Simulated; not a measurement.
**Al2BN3 and its competing phases**

Computed with DFT PBE, scalar-relativistic, plane waves, PAW. Settings: cutoff 420 eV, Γ-centred meshes spaced at most about 0.3 Å⁻¹ (2π included), Gaussian smearing. No spin polarisation.

Energies over the elements count from the elements' standard structures at the same level (N₂ as a molecule), with no fitted energy shifts.

Temperature and zero-point effects are left out. Weakly bound directions are ill-defined at this level, which has no dispersion term (BN P6_3/mmc).

The competitors are the elements and 6 reference phases of this chemical system (from databases or known types, among them AlBN2, AlN, B13N2, BN), relaxed at the same level; other known phases may be missing.

The candidate was reached from: B/Al ordered on a cell of BN.

Space group P6_3/mmc (No. 194). a = 3.118 Å, b = 3.118 Å, c = 12.867 Å, α = 90.00°, β = 90.00°, γ = 120.00°
```csv
atom,site,symmetry,x,y,z
Al,4f,3m.,0.3333,0.6667,0.0912
B,2d,-6m2,0.3333,0.6667,0.7500
N,2c,-6m2,0.3333,0.6667,0.2500
N,4f,3m.,0.3333,0.6667,0.5891
```

The lowest competing mixture at this composition:

```csv
phase,space group,source,share of atoms,ΔE_f (eV/atom)
AlN,P6_3mc (No. 186),COD,0.6667,-1.368
BN,P6_3/mmc (No. 194),Materials Project,0.3333,-1.252
```

**Question.** What are the hull's energy here, the candidate's formation energy and its margin?

**Answer.** The hull lies at -1.329 eV/atom, the weighted sum of the last column. The candidate has -0.599 eV/atom, which is 0.73 eV/atom above it. The candidate matches no cell in the subsets of the Crystallography Open Database and the Materials Project at hand. A phase this far over the hull is unlikely to be made.
